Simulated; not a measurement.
Data sheet: TiTe$_{2}$ (DFT)

TiTe₂:
```
TiTe2
1.0
    6.68630     0.00000     0.00000
    0.00000     6.68630     0.00000
    0.00000     0.00000     3.64444
Ti Te
2 4
Direct
  0.00000   0.00000   0.00000
  0.50000   0.50000   0.50000
  0.29367   0.29367   0.00000
  0.79367   0.20633   0.50000
  0.20633   0.79367   0.50000
  0.70633   0.70633   0.00000
```

Space group P4_2/mnm (No. 136); conventional cell a = 6.6863 Å, b = 6.6863 Å, c = 3.6444 Å, α = 90.00°, β = 90.00°, γ = 90.00°.

Method: plane-wave PAW PBEsol. Geometry: relaxed at this level of theory. Other levels are named where they apply.

**Cell and energy**

Volume per atom: 27.16 Å³
Density: 6.18 g/cm³
Formation energy from the elements (no fitted shifts): -0.59 eV/atom

**Electronic structure**

Electronic character: metallic (no gap)
Density of states at the Fermi level: 0.31 states/eV per atom (mean over ±0.08 eV)
Gap with spin–orbit coupling: none (metallic)

**Mechanics**

- Bulk modulus (Birch–Murnaghan fit) = 58.1 GPa
- Pressure derivative B′ = 4.9

A made-up cell: these elements were put on the sites of a structure type; neither database checked (COD, Materials Project) lists it. COD files the formula under space group No. 164. Whether it is the stable phase at ambient conditions was not checked. The cell was relaxed with PBEsol under the symmetry of its start; its stability against distortions is not shown here. The run is not spin-polarised. The references are the lowest solids computed at this level, not always the standard phases. Scalar-relativistic: spin–orbit coupling is off unless named, which matters more the heavier the elements.

Potentials: the earlier of the program's two PAW sets. The files were generated under PBE; for other functionals the program regenerates the frozen cores, and for LDA and PBEsol the local potential too.
